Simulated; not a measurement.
Ti3N2S2:
```yaml
crystal:
  lattice:
    - [3.13242, 0.00000, 0.00000]
    - [-1.56621, 2.71275, 0.00000]
    - [0.00000, 0.00000, 42.00000]
  atoms:
    - { symbol: S, position: [0.00000, 0.00000, 0.40676] }
    - { symbol: Ti, position: [0.33333, 0.66667, 0.44422] }
    - { symbol: N, position: [0.66667, 0.33333, 0.47109] }
    - { symbol: Ti, position: [0.00000, 0.00000, 0.50000] }
    - { symbol: N, position: [0.33333, 0.66667, 0.52891] }
    - { symbol: Ti, position: [0.66667, 0.33333, 0.55578] }
    - { symbol: S, position: [0.00000, 0.00000, 0.59324] }
```
Free-standing layer in the xy plane with vacuum along z and no interaction between images.

Relaxed with PBE. Special points in fractions of this cell's reciprocal vectors: Γ (0.000, 0.000, 0.000); M (0.500, 0.000, 0.000); K (0.333, 0.333, 0.000).

Question: List the band energies nearest the Fermi level at these points for plane-wave PAW PBE.

Answer: In eV from the Fermi level; about four levels below and three above (degenerate sets whole), none deeper than 8.9 eV; points with the same levels are listed once.

```tsv
k	below	above
Γ	-0.29 -0.29 -0.01 -0.01	0.11 0.65 0.65
M	-2.42 -1.71 -1.53 -1.39	0.02 1.48 1.52
K	-3.62 -3.62 -2.80 -2.77	0.65 0.69 0.69
```

Space group P-3m1 (M3X2T2 MXene-type). The layer was typed in or built on a layer type; whether it exists free-standing was not checked. The cell was relaxed with PBE under the symmetry of its start; whether a distortion lowers the energy is not shown. No spin polarisation was allowed.

Potentials: the later of the program's two PAW sets.
